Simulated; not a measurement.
### Question
Each is relaxed and computed with plane-wave PAW r²SCAN. Which is the only metal?
(A) SiO2, R-3m (Si on 3a, O on 6c)
(B) Si3N4, I-43d (N on 16c, Si on 12b)
(C) Fe3Si, P4/mmm (Fe on 2h, Fe on 1b, Si on 1a)
(D) ZnCu2SiTe4, I-42m (Zn on 2a, Si on 2b, Cu on 4d, Te on 8i)

### Answer
C, Fe3Si, P4/mmm (Fe on 2h, Fe on 1b, Si on 1a). Fe3Si: metal; SiO2: gap 7.33 eV (indirect); ZnCu2SiTe4: gap 0.50 eV (indirect); Si3N4: gap 4.74 eV (indirect). Spin orders computed, not proven ground states: Fe3Si, P4/mmm (Fe on 2h, Fe on 1b, Si on 1a) ferromagnetic. Not the usual ambient phase: SiO2, R-3m (Si on 3a, O on 6c); Si3N4, I-43d (N on 16c, Si on 12b). Standing as an ambient phase not checked: Fe3Si, P4/mmm (Fe on 2h, Fe on 1b, Si on 1a); ZnCu2SiTe4, I-42m (Zn on 2a, Si on 2b, Cu on 4d, Te on 8i). Weakly bound layers, chains or molecules computed without a dispersion correction, so cells and soft constants are ill determined: SiO2, R-3m (Si on 3a, O on 6c). All cells were relaxed under the symmetry of their starts (and spin orders); stability against distortions was not tested throughout. Rows with no word on spin ran without spin polarisation. Spin–orbit coupling is left out wherever it is not named.

Potentials: the later of the program's two PAW sets.
